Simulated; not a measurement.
Question: Monolayer C (biphenylene network-type, Pmmm in the vacuum cell, 6 atoms) is relaxed with DFT-r²SCAN+D4 with PAW potentials. What in-plane lattice and thickness result?

Answer: a = 3.749 Å, b = 4.492 Å; 0.00 Å between the outermost nuclei.

Electronic character: metallic. Work function: 4.33 eV.

The layer was typed in or built on a layer type; whether it exists free-standing was not checked. It is flat by the symmetry kept. The cell was relaxed with r²SCAN+D4 under the symmetry of its start; whether a distortion lowers the energy is not shown.

Potentials: the later of the program's two PAW sets.
